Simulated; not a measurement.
TePtSe in space group P3m1 (No. 156; Te on 1a, Pt on 1b, Se on 1c) at seven volumes, LDA in a plane-wave PAW code, shape and atoms relaxed at each. One row is withheld.

```
V (Å³/atom)  P (GPa)
-----------  -------
19.415          9.89
20.055             ?
20.695          2.48
21.335          0.00
21.976         -1.79
22.616         -2.94
23.256         -3.60
```

Task: Fit the shown pressures and predict the withheld one.

Result: Third-order Birch–Murnaghan: P = (3/2)B₀(x^(7/2) − x^(5/2))[1 + (3/4)(B′ − 4)(x − 1)] with x = (V₀/V)^(2/3). Least squares on the six rows gives V₀ = 21.337 Å³/atom, B₀ = 67.36 GPa, B′ = 9.97. At V = 20.055, x = 1.0422 and P = 5.62 GPa. The run itself gave 5.79 GPa.

The workflow started from a Materials Project entry (that database holds measured and hypothetical structures alike); the Crystallography Open Database copy checked does not list it. With Te and Se taken as one species the cell has the higher symmetry P-3m1, so it may be an ordered model of a mixed-site phase. Whether it is the stable phase at ambient conditions was not checked. The LDA relaxation kept the symmetry of its start; whether a distortion lowers the energy is not shown. The run is not spin-polarised. A crystal of weakly bound layers computed without a dispersion correction: the cell and the soft elastic constants depend strongly on that. Spin–orbit coupling is left out wherever it is not named.

Potentials: the later of the program's two PAW sets.
